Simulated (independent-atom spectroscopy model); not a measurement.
## Ion backscattering of NdAs₁₂Os₄

Material: NdAs₁₂Os₄, density 9.526 g/cm³ (from a DFT-relaxed cell). Simulated ion backscattering from a thin film (Rutherford cross sections with L'Ecuyer screening, mean atomic weights, no energy loss or resonances); ideal resolution, and atoms about as light as the ion give no peak.

Input settings:

```yaml
task: "rbs"
elements: ["Nd", "As", "Os"]
counts: [1, 12, 4]
density: 9.526   # g/cm^3
ion: "He"
ion_energy: 1.0   # MeV
scattering_angle: 170   # deg
```

Conditions: 1 MeV ⁴He ions, scattering angle 170°.

```tsv
energy (keV)	assignment	relative intensity	kinematic factor	cross section (b/sr)
809	As	57.5	0.8087	5.64
896	Nd	15.7	0.8957	18.5
920	Os	100.0	0.9199	29.4
```
